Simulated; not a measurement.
Task: Each is relaxed and computed with r²SCAN in a plane-wave PAW code. Which is the only metal?
A. PrHSe, P6_3/mmc (Pr on 2c, H on 2d, Se on 2a)
B. K2MgH4, I4/mmm (K on 4e, Mg on 2a, H on 4c, H on 4e)
C. PrH3, I4/mmm (Pr on 2a, H on 4d, H on 2b)
D. InHO2, Pnnm (In on 2a, H on 2c, O on 4g)

Result: C, PrH3, I4/mmm (Pr on 2a, H on 4d, H on 2b). PrH3: metal at this level (in experiment, fully hydrided rare-earth trihydrides are semiconductors, and semilocal functionals tend to close their gaps); PrHSe: gap 0.63 eV; K2MgH4: gap 4.03 eV (indirect); InHO2: gap 2.68 eV (direct). Caveat: open 4f shells can settle in a state that is not the lowest. Spin orders computed, not proven ground states: PrH3, I4/mmm (Pr on 2a, H on 4d, H on 2b) ferromagnetic; PrHSe, P6_3/mmc (Pr on 2c, H on 2d, Se on 2a) ferromagnetic. Standing as an ambient phase not checked: PrH3, I4/mmm (Pr on 2a, H on 4d, H on 2b); PrHSe, P6_3/mmc (Pr on 2c, H on 2d, Se on 2a); K2MgH4, I4/mmm (K on 4e, Mg on 2a, H on 4c, H on 4e); InHO2, Pnnm (In on 2a, H on 2c, O on 4g). All cells were relaxed under the symmetry of their starts (and spin orders); stability against distortions was not tested throughout. No Hubbard U is applied. Scalar-relativistic: spin–orbit coupling is off unless named, which matters more the heavier the elements.

Potentials: the later of the program's two PAW sets.
